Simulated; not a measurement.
A starting guess for CaTiO3:

```xyz
5
Lattice="3.7950 0.0000 0.0000 0.0000 3.7950 0.0000 0.0000 0.0000 3.7950" Properties=species:S:1:pos:R:3 pbc="T T T"
Ca     0.0000     0.0000     0.0000
Ti     1.8975     1.8975     1.8975
O      0.0000     1.8975     1.8975
O      1.8975     1.8975     0.0000
O      1.8975     0.0000     1.8975
```

### Question
What pressure does plane-wave PAW PBEsol find here?

### Answer
7.4 GPa.

### Question
Cell and atoms are relaxed under the start's symmetry. What changes?

### Answer
The volume grows by 3.7 % and the energy changes by -9 meV/atom; space group Pm-3m. Structure at the end of this first relaxation, on a coarse k-mesh:
```xyz
5
Lattice="3.8409 0.0000 0.0000 0.0000 3.8409 0.0000 0.0000 0.0000 3.8409" Properties=species:S:1:pos:R:3 pbc="T T T"
Ca     0.0000     0.0000     0.0000
Ti     1.9205     1.9205     1.9205
O      0.0000     1.9205     1.9205
O      1.9205     1.9205     0.0000
O      1.9205     0.0000     1.9205
```

The cell is a constructed one: a structure type filled with these elements; the Crystallography Open Database files this formula in space group No. 221, but the cells were not matched. The cubic perovskite is the high-temperature form of CaTiO3; at ambient conditions the compound is orthorhombic (Pnma), with tilted octahedra. The PBEsol relaxation kept the symmetry of its start; its stability against distortions is not shown here. No spin polarisation was allowed.

Potentials: the later of the program's two PAW sets.
